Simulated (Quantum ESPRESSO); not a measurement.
```
CELL_PARAMETERS angstrom
      5.60579     0.00000     0.00000
     -2.80290     4.85476     0.00000
      0.00000     0.00000     4.60766
ATOMIC_POSITIONS crystal
  K  0.33333 0.66667 0.70112
  K  0.66667 0.33333 0.29888
  Ge 0.00000 0.00000 0.00000
  F  0.84538 0.15462 0.78006
  F  0.15462 0.84538 0.21994
  F  0.84538 0.69076 0.78006
  F  0.15462 0.30924 0.21994
  F  0.30924 0.15462 0.78006
  F  0.69076 0.84538 0.21994
```
The geometry is a computed Materials Project entry, not a measured one. It is K2GeF6 in P-3m1; whether this form has been observed was not checked. Stability against distortions was not tested. Forces on the atoms reach 0.31 eV/Å at this level.

A lattice sum over point charges, one formal value an element (K +1, Ge +4, F -1), with no Sternheimer factor, costs far less than a self-consistent run. Taken along the main axis of each site's self-consistent tensor, it gives:

| site | V along that axis, point charges (a.u.) |
|---|---|
| K (atoms 1, 2) | -0.006 |
| Ge (atom 3) | 0.002 |
| F (atoms 4, 5, 6, 7, 8, 9) | 0.170 |

**Question.** How do the values of a PBE PAW density (pw.x of a modified build of Quantum ESPRESSO, JTH datasets) with the all-electron reconstruction of Petrilli and co-workers compare?

**Answer.** 
```
site  Vzz, PAW (a.u.)  PAW over point charges
----  ---------------  ----------------------
K               0.035                    -5.4
Ge              0.108                       –
F               1.410                     8.3
```
Along that axis the sign differs on K.  Cores are frozen. Against all-electron runs on small test molecules, this scheme's |Vzz| missed by +10 % on K, −6 to +4 % (−29 % in KF) on F. Ge had no test against all-electron runs.
